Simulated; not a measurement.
Li$_{2}$S (anti-fluorite, Fm-3m), LDA in a plane-wave PAW code: ε∞ = 4.01, cell volume 43.14 Å³. Infrared-active transverse modes:

| ω_TO (cm⁻¹) | oscillator strength S_xx (e²/amu) |
|---|---|
| 354.3 | 0.3455 |

### Question
Compute the static dielectric constant.

### Answer
Each mode adds (4.921e7/V) S/ω²: 3.14. So ε0 = 7.15.

### Question
What LO frequency does the Lyddane–Sachs–Teller relation give?

### Answer
ω_LO = ω_TO √(ε0/ε∞) = 473 cm⁻¹.

The LDA relaxation kept the symmetry of its start; phonons on a q-mesh show no instability.

Potentials: the later of the program's two PAW sets.
